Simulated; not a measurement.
The relaxed structure here is a generated cell of AlAs: the first start was made by placing the elements on the sites of a structure type, and the end was not matched to a known phase here, so it may be hypothetical. Known forms of AlAs include space group No. 216.

A relaxed structure of AlAs. Space group P4/mmm (No. 123). Calculation: PBEsol (plane waves to 420 eV, PAW, scalar-relativistic).

```cif
data_AlAs
_chemical_formula_sum 'Al1 As1'
_space_group_name_H-M_alt 'P 1'
_space_group_IT_number 1
_cell_length_a 2.70029
_cell_length_b 2.70029
_cell_length_c 5.28906
_cell_angle_alpha 90.000
_cell_angle_beta 90.000
_cell_angle_gamma 90.000
loop_
_space_group_symop_operation_xyz
  'x, y, z'
loop_
_atom_site_label
_atom_site_type_symbol
_atom_site_fract_x
_atom_site_fract_y
_atom_site_fract_z
_atom_site_occupancy
Al1 Al 0.00000 0.00000 0.50000 1
As1 As 0.00000 0.00000 0.00000 1
```

```yaml
volume_per_atom: 19.28 Å³
density: 4.39 g/cm³
band_gap: zero (metallic)
Density of states at the Fermi level: about 0.39 states/eV/atom (0.05 eV Fermi–Dirac broadening, 17×17×9 k-mesh)
shortest_distances: Al–As 2.64 Å; Al–Al 2.70 Å; As–As 2.70 Å
k-mesh: 17×17×9
```

Band energies at high-symmetry points (eV from the Fermi level; labels of this space group; no spin-orbit coupling), from −5 eV up to 3.3 eV:

```tsv
point	energies
Γ	–
X	-2.83 -2.20 -1.70 2.28
M	-3.47 -3.47 -0.10 1.66 1.66 2.17
Z	-0.98 0.63
R	-4.97 -3.08 2.55
A	-3.26 -3.26 -1.13 0.50 0.50 3.22
```

No spin polarisation in the result.

The run could not lose the symmetry of its start, so the end can be a saddle point.
